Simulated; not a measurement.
Each is relaxed and computed with r²SCAN (plane waves, PAW). Which is the only one with a gap?
A. GaP, rock salt
B. BP, rock salt
C. NbSi, rock salt
D. TePb, rock salt

D, TePb, rock salt. TePb: gap 1.09 eV (direct); GaP: metal; NbSi: metal; BP: metal. Constructed cells (a structure type filled with these elements, in neither database checked): GaP, rock salt; NbSi, rock salt; BP, rock salt. Not the usual ambient phase: GaP, rock salt; BP, rock salt. All cells were relaxed under the symmetry of their starts (and spin orders); stability against distortions was not tested throughout. Rows with no word on spin ran without spin polarisation. Scalar-relativistic: spin–orbit coupling is off unless named, which matters more the heavier the elements.

Potentials: the later of the program's two PAW sets.
